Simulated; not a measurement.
What holds solid C6H4ClNO2 together

The calculation used DFT PBE+D3(BJ), scalar-relativistic, plane waves, PAW.

Cutoff 420 eV; k points 6×4×4 on the computed 14-atom cell (Γ-centred); Gaussian smearing, width 0.02 eV; no spin polarisation.

```cif
data_structure
_symmetry_space_group_name_H-M 'P1'
_symmetry_Int_Tables_number 1
_cell_length_a 3.7273
_cell_length_b 7.0041
_cell_length_c 7.0700
_cell_angle_alpha 60.928
_cell_angle_beta 79.959
_cell_angle_gamma 89.334
_cell_volume 158.27
loop_
_atom_site_label
_atom_site_type_symbol
_atom_site_symmetry_multiplicity
_atom_site_Wyckoff_symbol
_atom_site_fract_x
_atom_site_fract_y
_atom_site_fract_z
_atom_site_occupancy
H1 H 1 a 0.79739 0.59525 0.04972 1
H2 H 1 a 0.54080 0.40203 0.82895 1
H3 H 1 a 0.84186 0.76754 0.53001 1
H4 H 1 a 0.01682 0.91136 0.08576 1
C1 C 1 a 0.73911 0.54562 0.22465 1
C2 C 1 a 0.56809 0.33878 0.38195 1
C3 C 1 a 0.49756 0.28079 0.60546 1
C4 C 1 a 0.59592 0.43947 0.65775 1
C5 C 1 a 0.76562 0.64169 0.49255 1
C6 C 1 a 0.33449 0.05742 0.78864 1
N1 N 1 a 0.83765 0.69208 0.27967 1
Cl1 Cl 1 a 0.43695 0.17103 0.28625 1
O1 O 1 a 0.40326 0.88850 0.78302 1
O2 O 1 a 0.12298 0.06932 0.95254 1
```

The relaxed cell holds 1 C6H4ClNO2 at 158.3 Å³ each. Per molecule the crystal lies 1.5334 eV below the molecule frozen in its crystal shape, and that shape lies 0.2315 eV above the relaxed free molecule.

Q: Put the lattice energy together, estimate the enthalpy of sublimation and the cohesive energy density, and say what binds the crystal.

A: E_latt = −1.5334 + 0.2315 = -1.3019 eV = -125.6 kJ/mol: the molecule pays 15.1 % of its binding as strain. For rigid molecules with classical lattice modes the gas has 3 RT of translation and rotation plus RT of pV, the crystal 6 RT in its lattice modes, so ΔH_sub ≈ −E_latt − 2RT = 125.6 − 5.0 = 120.6 kJ/mol at 298 K (a solid that melts lower is measured colder, with a smaller RT term). The cohesive energy density is −E_latt per molar volume, 125.6 kJ/mol / 95.3 cm³/mol = 1318 MPa, and its root, 36 MPa^½, is the solid's counterpart of a solubility parameter (the liquid's is smaller). The D3 term adds -0.774 eV between molecules, 50 % of the binding at this geometry; electrostatics, hydrogen bonds or charge transfer in the functional itself give the rest. The share depends on the functional that the correction is paired with. The Kohn–Sham gap is 3.23 eV in the free molecule, 3.30 eV in the molecule frozen in its crystal shape and 3.10 eV on the crystal's mesh. From the frozen molecule to the crystal it shows a narrowing, by band width and the neighbours' field; the polarisation that lowers true ionisation gaps in solids isn't in these levels.

Quantum lattice modes, thermal expansion and changes of the internal vibrations are left out, each worth up to a few kJ/mol.

Cost: 3 runs of about 8.9 core-minutes in all, on Arm Neoverse V1 (shared hosts).